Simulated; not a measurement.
Input:

HfS₂:
```xyz
3
Lattice="3.6479 0.0000 0.0000 -1.8240 3.1592 0.0000 0.0000 0.0000 6.1325" Properties=species:S:1:pos:R:3 pbc="T T T"
Hf     0.0000     0.0000     0.0000
S      1.8240     1.0531     4.6998
S      0.0000     2.1061     1.4327
```

This is the r²SCAN-relaxed structure. x, y and z are the axes in which the lattice vectors are written.

Q: All from r²SCAN in a plane-wave PAW code, unless another level is named. Give the formation energy from the elements (no fitted shifts).

A: -1.80 eV/atom.

Q: What about the smallest direct gap on the standard path?

A: 2.34 eV.

Q: What about the conduction-band minimum?

A: at L (3 equivalent valleys).

Q: Predict the valence-band maximum.

A: off the standard path, at k = (-0.128, 0.125, -0.010).

Space group P-3m1 (CdI2 type). The cell was relaxed with r²SCAN under the symmetry of its start. The run is not spin-polarised. A crystal of weakly bound layers computed without a dispersion correction: the cell and the soft elastic constants depend strongly on that. The references are the lowest solids computed at this level, not always the standard phases. Spin–orbit coupling is left out wherever it is not named.

Potentials: the earlier of the program's two PAW sets.
